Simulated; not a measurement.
**antiperovskite-structured Gd3InN**

**The experiment.** The Crystallography Open Database holds a cell as deposited of cubic Gd3InN (space group Pm-3m), temperature not stated (2003): a = 4.863 Å, 23.00 Å³/atom.

Level of theory: DFT, r²SCAN, scalar-relativistic, collinear spin; plane waves to 500 eV with PAW datasets, Γ-centred 6×6×6 mesh, 0.05 eV Gaussian smearing. The datasets are the program's generated set soft_2.

```yaml
crystal:
  lattice:
    - [4.87394, 0.00000, 0.00000]
    - [0.00000, 4.87394, 0.00000]
    - [0.00000, 0.00000, 4.87394]
  atoms:
    - { symbol: Gd, position: [0.00000, 0.50000, 0.50000] }
    - { symbol: Gd, position: [0.50000, 0.00000, 0.50000] }
    - { symbol: Gd, position: [0.50000, 0.50000, 0.00000] }
    - { symbol: In, position: [0.00000, 0.00000, 0.00000] }
    - { symbol: N, position: [0.50000, 0.50000, 0.50000] }
```

The start was a prototype's sites filled with these elements; the Crystallography Open Database holds the compound in this structure.

Magnetic state: ferromagnetic, site spin moments Gd 7.01; In -0.19; N -0.16 μB.

The cell above was scaled in volume, its shape and atoms being fixed by the lattice's symmetry. Energies are counted from the cell above.

```csv
V (Å³/atom),ΔE (meV/atom),P from the stress (GPa)
22.230,10.49,3.80
22.693,2.52,1.80
23.156,0.00,0.00
23.619,2.38,-1.63
24.083,9.24,-3.10
24.777,27.01,-5.05
```

Problem. Do the energies and the pressures agree? Compare −ΔE/ΔV between neighbouring points (1 meV/Å³ = 0.1602 GPa) with the mean of their pressures.

Solution. 
```
interval (Å³/atom)  −ΔE/ΔV (GPa)  mean P (GPa)
    22.23 to 22.69           2.8           2.8
    22.69 to 23.16           0.9           0.9
    23.16 to 23.62          -0.8          -0.8
    23.62 to 24.08          -2.4          -2.4
    24.08 to 24.78          -4.1          -4.1
```
They differ by 0.04 GPa at most.

Problem. What do the two routes give for V0, B0 and B0′?

Solution. A third-order Birch–Murnaghan fit of the energies: V0 = 23.16 Å³/atom, B0 = 85 GPa, B0′ = 3.9. A polynomial of P in ln V, with B = −dP/d ln V at P = 0: V0 = 23.16 Å³/atom, B0 = 86 GPa, B0′ = 4.1.

B0·V0 = 85.1 GPa × 23.16 Å³ = 12.30 eV/atom sets the scale: near the minimum ΔE ≈ ½ B0 V0 x², with x = V/V0 − 1, and a pressure of 0.9 GPa squeezes the volume by about 1 %. At the ends of the curve: x = −4.0 % predicts 9.8 meV/atom and the run gives 10.5; x = +7.0 % predicts 30.2 meV/atom and the run gives 27.0. The lopsidedness is anharmonic: atoms resist being pushed together more than being pulled apart.

**Comparison.** The computed cell (4.874 Å, 23.16 Å³/atom) differs from the database's by +0.7 % in volume, about +0.2 % in length. The static lattice lacks zero-point motion and thermal expansion, roughly 0.6 to 1.6 % in volume at 300 K (room temperature assumed) by Grüneisen's rule, γ·3k_BT/(B0·V0) with γ of 1 to 2.5, so this level's own overestimate is larger than the figure, nearer 1.3 to 2.3 %.

Without a U the 4f levels of Gd lie too near the Fermi level, so their share of the states there, and what hangs on it, is overstated. No spin–orbit coupling, a notable omission for heavy elements. The run wasn't fully tested for a lower electronic state. Site moments are of spin, integrated over atomic spheres. The run is a metal.

Run times: 6 of the runs behind this (inputs of 5 atoms) took 13 to 38 s of wall time each (median 14 s), on 4 threads of Intel Xeon at 2.6 GHz (Ice Lake). Launch command: `dft run input.yaml --threads 4 --pin off --max-ram 8192MiB --backend cpu --events-out ev --progress --plain --runs-dir out`. The hosts were shared, so the times are rough. The program was a development build.
